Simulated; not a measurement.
Here is the system:

ZrCl2:
```
CELL_PARAMETERS angstrom
      1.66728     0.96260     6.29202
     -1.66728     0.96260     6.29202
      0.00000    -1.92521     6.29202
ATOMIC_POSITIONS crystal
  Zr 0.99993 0.99993 0.99993
  Cl 0.57768 0.57768 0.57768
  Cl 0.75550 0.75550 0.75550
```

This is the LDA-relaxed structure. x, y and z are the axes in which the lattice vectors are written.

### Question
All from plane-wave PAW LDA, unless another level is named. Give the electron effective mass.

### Answer
0.49, 0.71, 0.80 mₑ (principal values).

### Question
What about the band gap?

### Answer
0.79 eV (indirect).

### Question
What about the weight of the valence-edge state by species (Voronoi cells)?

### Answer
Zr 79 %, Cl 21 %.

### Question
Give the valence-band maximum.

### Answer
off the standard path, at k = (-0.258, 0.081, 0.414).

### Question
Give the weight of the conduction-edge state by species (Voronoi cells).

### Answer
Zr 61 %, Cl 39 %.

Space group R3m. The workflow started from a Materials Project entry (that database holds measured and hypothetical structures alike); the Crystallography Open Database files this formula in space group No. 160, but the cells were not matched. Whether it is the stable phase at ambient conditions was not checked. Symmetry was held in the LDA relaxation; of distortions, only those at the zone centre were tested. The run is not spin-polarised. A crystal of weakly bound layers computed without a dispersion correction: the cell and the soft elastic constants depend strongly on that. Spin–orbit coupling is left out wherever it is not named.

Potentials: the later of the program's two PAW sets.
